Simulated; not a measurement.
YSi2Ir2: relaxation

Input:

```yaml
crystal:
  lattice:
    - [0.0, 4.011886, 0.0]
    - [4.011886, 0.0, 0.0]
    - [2.005943, 2.005943, -4.935415]
  atoms:
    - { symbol: Si, position: [0.372, 0.372, 0.256] }
    - { symbol: Si, position: [0.628, 0.628, 0.744] }
    - { symbol: Ir, position: [0.75, 0.25, 0.5] }
    - { symbol: Ir, position: [0.25, 0.75, 0.5] }
    - { symbol: "Y", position: [0.0, 0.0, 0.0] }
  symmetry: { tolerance: 0.0003 }
kpoints:
  mp_grid: { grid: [7, 7, 7], shift: [0, 0, 0] }
magnetization:
  spin_polarized: false
scf:
  occupations: { method: fermi_dirac }
  lower_state_search: "off"
hamiltonian:
  pseudopotentials: { kind: paw }
  xc: r2scan
basis:
  ecutwfc: 500
  fft_grid_basis: typed
relax:
  max_steps: 80
  cell: { p_target: 5.0 }
  f_tol: 0.03
output:
  forces: true
  stress: true
  eigenvalues: true
  bader: true
  populations: true
  elf: true
  write_potential: true
  volumetric_format: npy
  dos:
    e_range: [-12, 8]
    de: 0.05
    projected: { site_lists: { Ir: [Ir], Si: [Si], "Y": ["Y"] } }
  write_density: true
checkpoint:
  read: saved_state
```

Launch command:

```bash
dft run input.yaml --threads 2 --pin off --max-ram 3584MiB --backend cpu --events-out ev --progress --plain --runs-dir out
```

Origin of the cell: a known structure type with other elements, at an estimated volume, so it need not be a known compound.

The smearing width isn't typed, so it takes its default of 0.1 eV.

The saved state is a converged single point of the same cell.

Excerpt of the output:

```
Pseudopotentials: kind: paw
Pseudopotential: Si, paw, valence charge 4, recommended cutoff 500 eV (meta_gga), Si.paw
Pseudopotential: Ir, paw, valence charge 17, recommended cutoff 500 eV (meta_gga), Ir.paw
Pseudopotential: Y, paw, valence charge 11, recommended cutoff 500 eV (meta_gga), Y.paw
Functional definition: r2SCAN
  exchange = r2scan_x(k0 = k0, k1 = k1, a1 = a1)
  correlation = r2scan_c
Crystal: 5 atoms, lattice volume = 79.437 Å³
Basis set: ecut = 500 eV, 2065 PW (Γ), exchange–correlation on 120×120×180 points (64 copies of the dense FFT grid, shifted against one another)
Bands: 32, of which v1, the nominal top of the filled ones, is band 27 counted from 1 (26 counted from 0)
Symmetry: 16 space group operations
[… 12 lines left out …]
Initial density: read from a saved state, or passed on in memory by an earlier SCF of this step, an earlier step, the calling program or the single point that the run made first
Functional: x = r2scan, c = r2scan; τ floored in thin density (d = 2e-4 eV/Å³)
SCF iter   1: F=-29041.048471 eV  HF=-29041.045953 eV  Δρ=1.21e-3  dr2=7.55e-4  dr2_τ=1.57e-3
SCF iter   2: F=-29041.048770 eV  HF=-29041.048628 eV  Δρ=6.80e-4  dr2=3.35e-4  dr2_τ=8.42e-5
SCF iter   3: F=-29041.048897 eV  HF=-29041.048899 eV  Δρ=1.46e-4  dr2=3.20e-5  dr2_τ=5.52e-6
SCF iter   4: F=-29041.048914 eV  HF=-29041.048909 eV  Δρ=8.17e-5  dr2=5.14e-6  dr2_τ=1.08e-6
SCF iter   5: F=-29041.048915 eV  HF=-29041.048915 eV  Δρ=1.87e-5  dr2=3.26e-7  dr2_τ=6.01e-8
SCF iter   6: F=-29041.048915 eV  HF=-29041.048915 eV  Δρ=6.05e-6  dr2=4.12e-8  dr2_τ=1.58e-9
relax step   1: F+E_penalty+E_count = -29041.048915 eV  Δ(F+E_penalty+E_count) = +0.000e0 eV  max|allowed force component| = 1.712e0 eV/Å  Δτ_max = 0.0000 Å  P = +9.791 GPa  Ω = 79.437 Å³  (6 […]
relax step   2: F+E_penalty+E_count = -29041.188062 eV  Δ(F+E_penalty+E_count) = -1.391e-1 eV  max|allowed force component| = 7.082e-2 eV/Å  Δτ_max = 0.0613 Å  P = +4.616 GPa  Ω = 80.223 Å³ […]
relax step   3: F+E_penalty+E_count = -29041.178668 eV  Δ(F+E_penalty+E_count) = +9.394e-3 eV  max|allowed force component| = 1.097e-1 eV/Å  Δτ_max = 0.0073 Å  P = +5.236 GPa  Ω = 79.776 Å³ […]
relax step   4: F+E_penalty+E_count = -29041.190509 eV  Δ(F+E_penalty+E_count) = -1.184e-2 eV  max|allowed force component| = 1.286e-2 eV/Å  Δτ_max = 0.0045 Å  P = +4.921 GPa  Ω = 79.994 Å³ […]
relax step   5: F+E_penalty+E_count = -29041.189046 eV  Δ(F+E_penalty+E_count) = +1.463e-3 eV  max|allowed force component| = 2.242e-3 eV/Å  Δτ_max = 0.0008 Å  P = +5.024 GPa  Ω = 79.946 Å³ […]
relax step   6: F+E_penalty+E_count = -29041.189236 eV  Δ(F+E_penalty+E_count) = -1.903e-4 eV  max|allowed force component| = 2.240e-3 eV/Å  Δτ_max = 0.0000 Å  P = +5.025 GPa  Ω = 79.946 Å³  stress off target by 3.38e-2 GPa […]
SCF 6 converged in 5 iterations: F = -29041.189236 eV  dr2 = 2.47e-11
basis re-selected at this cell: Δ(F+E_penalty+E_count) = -1.903e-4 eV, ΔP = +0.001 GPa vs the last step (what re-selecting the basis moved, of the pressure what is left beyond the Pulay corre […]
SCF converged after 5 iterations
Free energy (F): -29041.189236 eV
Harris-Foulkes:  -29041.189236 eV  (|F-HF|=4.00e-11)
Internal energy: -29041.130831 eV  (E = F + TS)
E sigma→0 (E₀):  -29041.160033 eV
Entropy (-TS):   -0.058405 eV (-11.681 meV/atom)
Fermi energy:    16.880016 eV
--- Per-component energies (eV) ---
  E_band       = -461.244376
  E_kinetic    = 1647.732492
  E_local      = -4299.819371  (includes V_loc(G=0)·N_el)
  E_nonlocal   = 245.196946
  E_hartree    = 1711.434956
  E_xc         = -789.753792
  E_vxc        = -1000.848467  (∫ρ·V_xc dr)
  E_paw        = -22380.768560  (= ΣΔE_a)
  E_vpaw       = -535.027340  (= ΣTr[D̂ρ^β])
  E_aug_tail   = -0.000027  (compensation charges beyond the density's cutoff)
  E_vtau       = 58.651583  (kinetic-family band-sum trace: ∫τ·v_τ [+ j·A + Jᵃ·Aᵃ] dr)
  E_ewald      = -5174.212868
  E_core_change = -0.940606  (= ΣΔE_core)
  E_smearing   = -0.058405  (= −TS)
  Σ components = -29041.189236   (vs F -29041.189236, Δ=0.00e0)
--- Forces (eV/Å), atoms counted from 1 ---
  atom   1  Si     0.000000     0.000000    -0.002240
  atom   2  Si    -0.000000     0.000000     0.002240
  atom   3  Ir     0.000000     0.000000     0.000000
  atom   4  Ir    -0.000000     0.000000    -0.000000
  atom   5  Y     -0.000000     0.000000     0.000000
  max |Σ_I F_I| component: 0.0 eV/Å
--- Stress (GPa, compression-positive) ---
        5.033801      -0.000000       0.000000
       -0.000000       5.033801       0.000000
        0.000000       0.000000       5.008661
  P = ⅓ Tr σ = 5.0254 GPa (50.254 kbar)
--- Relaxed structure (5 steps of the walk, 5 accepted, 1 SCFs on fresh bases) ---
  F+E_penalty+E_count = -29041.189236 eV   max|allowed force component| = 2.240e-3 eV/Å   (the final SCF, on the basis selected at the relaxed cell)
  cell:  # Å, volume = 79.9457 Å³
    - [0.0, 4.033166, 0.0]
    - [4.033166, 0.0, 0.0]
    - [2.016583, 2.016583, -4.914764]
  atoms:
    - { symbol: Si, position: [0.378572, 0.378572, 0.242856] }
    - { symbol: Si, position: [0.621428, 0.621428, 0.757144] }
    - { symbol: Ir, position: [0.750000, 0.250000, 0.5] }
    - { symbol: Ir, position: [0.250000, 0.750000, 0.5] }
    - { symbol: Y, position: [1.405e-19, 1.405e-19, -2.811e-19] }
--- Löwdin populations: 5 sites ---
  site symbol       q [e]
     0     Si      4.1895
     1     Si      4.1895
     2     Ir     16.7054
     3     Ir     16.7054
     4      Y     10.6460
  spilling = 0.010644 (of n_electrons = 53.000000)
--- Bader charges: 5 sites ---
  site symbol  charge [e]  shift [e]
     0     Si      0.8225     0.0325
     1     Si      0.8224     0.0325
     2     Ir     -1.7112     0.0325
     3     Ir     -1.7112     0.0325
     4      Y      1.7776     0.0000
  estimated error of the sums over rays = 7.4e-4 e
```

Before:

Space group I4/mmm (No. 139); the run's cell has a = 4.012 Å, b = 4.012 Å, c = 5.693 Å, α = 69.37°, β = 69.37°, γ = 90.00°. Shortest distances: Ir–Si 2.34 Å, Si–Si 2.53 Å, Ir–Ir 2.84 Å, Si–Y 3.11 Å, Ir–Y 3.18 Å.

After:

Space group I4/mmm (No. 139); the run's cell has a = 4.033 Å, b = 4.033 Å, c = 5.682 Å, α = 69.21°, β = 69.21°, γ = 90.00°. Shortest distances: Ir–Si 2.38 Å, Si–Si 2.39 Å, Ir–Ir 2.85 Å, Si–Y 3.09 Å, Ir–Y 3.18 Å.

| Item | Value |
| --- | --- |
| Enthalpy lowered by | 24.9 meV/atom |
| Volume change | 0.64 % |
| Final pressure | 5.03 GPa |
| Relaxation steps listed | 6 |

Caveats: no moments, though an odd count or open d shells may carry them; no spin-orbit coupling, though heavy elements are present; the relaxation held the start's symmetry, so the end may be a saddle point.

The run took 62 s on 2 threads of Intel(R) Xeon(R) Platinum 8488C (Sapphire Rapids), with other jobs on the host, peak memory 0.68 GiB, from a saved density.
